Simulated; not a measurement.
## From formation energies to a reaction energy: Cd2SeS

Method: DFT PBE, scalar-relativistic, plane waves, PAW. Settings: cutoff 420 eV, Γ-centred meshes spaced at most about 0.3 Å⁻¹, and about 0.25 Å⁻¹ or finer for metals (2π included), Gaussian smearing. No spin polarisation.

The zero of energy is the elements' standard structures at the same level; no fitted shifts are applied.

Temperature and zero-point effects are left out. The reference forms of S and Se are held partly by dispersion forces, which this level lacks.

A trial structure of Cd2SeS (reached from: InAuO2 type (P6_3/mmc); relaxed: space group P6_3/mmc (No. 194), a = 4.193 Å, c = 15.410 Å) has a formation energy of -0.113 eV/atom. At its composition the lowest mixture among the elements and 6 reference phases computed alike (others may be missing) consists of these:

```csv
phase,source,ΔE_f (eV/atom)
CdS (P6_3mc),COD,-0.660
CdSe (F-43m),Materials Project,-0.633
```

Task: Write the balanced decomposition and find its energy per atom, per formula unit and per mole of formula units.

Result: Balancing Cd, Se and S gives Cd2SeS → CdS + CdSe. The left side holds 4 atoms, and the products take 2/4 (CdS) and 2/4 (CdSe) of them. The mixture therefore lies at 2/4 × (-0.660) + 2/4 × (-0.633) = -0.647 eV/atom. The reaction energy is -0.647 − (-0.113) = -0.534 eV/atom. Times 4 atoms that is -2.136 eV per Cd2SeS, and times 96.485 it is -206 kJ per mole of Cd2SeS. Decomposition is downhill, so the trial structure is unstable against this mixture.
